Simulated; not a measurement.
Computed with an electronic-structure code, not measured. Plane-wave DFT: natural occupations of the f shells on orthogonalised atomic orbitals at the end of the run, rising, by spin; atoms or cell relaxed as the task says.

```
cell
1.0
    -5.2495    4.6567    5.5183
     5.2495    4.6567   -5.5183
    -5.5970   -4.6567   -5.5409
Ag Ce Eu Ge
8 1 7 8
Direct
  0.5602 0.6129 0.6730
  0.0624 0.1136 0.6723
  0.8098 0.3605 0.1718
  0.3001 0.8601 0.1725
  0.4368 0.3870 0.3230
  0.9398 0.8871 0.3270
  0.6858 0.1324 0.8256
  0.1859 0.6342 0.8223
  0.1412 0.3939 0.0346
  0.6408 0.8969 0.0377
  0.3908 0.1469 0.5377
  0.8908 0.6469 0.5377
  0.8592 0.6031 0.9623
  0.3592 0.1031 0.9623
  0.1092 0.3531 0.4623
  0.6092 0.8531 0.4623
  0.1500 0.6951 0.3474
  0.6489 0.1957 0.3446
  0.3984 0.4476 0.8537
  0.9073 0.9561 0.8441
  0.8505 0.3040 0.6552
  0.3511 0.8043 0.6554
  0.0961 0.0500 0.1519
  0.6015 0.5548 0.1563
```

Starting moments (μB): Ce 1, Eu number 1 7.4, Eu number 2 7.4, Eu number 3 7.4, Eu number 4 7.4, Eu number 5 7.4, Eu number 6 7.4, Eu number 7 7.4; others 0.

| quantity | value |
| --- | --- |
| cell charge | 0 e |
| spin | collinear |
| scf start | searched state |
| lower state search | off |
| functional | PBE |
| wave cutoff | 420 eV |
| k mesh | 3, 3, 3 |
| k shift | 0, 0, 0 mesh steps |
| gaussian smearing | 0.05 eV |
| task | relax atoms |

Results:

```
shell atom  shell element  shell spin  shell occupation 1 (e)  shell occupation 2 (e)  shell occupation 3 (e)  shell occupation 4 (e)  shell occupation 5 (e)  shell occupation 6 (e)  shell occupation 7 (e)
         9             Ce          up                    0.02                    0.02                    0.03                    0.03                    0.03                    0.04                    0.04
         9             Ce        down                    0.04                    0.05                    0.06                    0.15                    0.18                    0.19                    0.31
```

Caveats: 4f shell without a U, which puts 4f levels too near the Fermi level; the moment set at the start was not kept; occupations loosely converged; open f or d shells may hold a state above the lowest; the supercell is small; state may not be the lowest; a known weakness of the program can leave open 4f or 5f shells on a higher state.

Wall time of the runs: PBE single point (24 atoms), 57 s; PBE cell relaxation (6 atoms), 87 s; PBE relaxation (24 atoms), 11 min. They ran on 8 threads of Intel Xeon Platinum 8375C (Ice Lake). Launch command: `dft run input.yaml --threads 8 --pin off --max-ram 14336MiB --backend cpu --events-out ev --progress --plain --runs-dir out`. The times give a sense of scale, and aren't a controlled comparison. The hosts were shared, so the times are rough. The program was a development build.
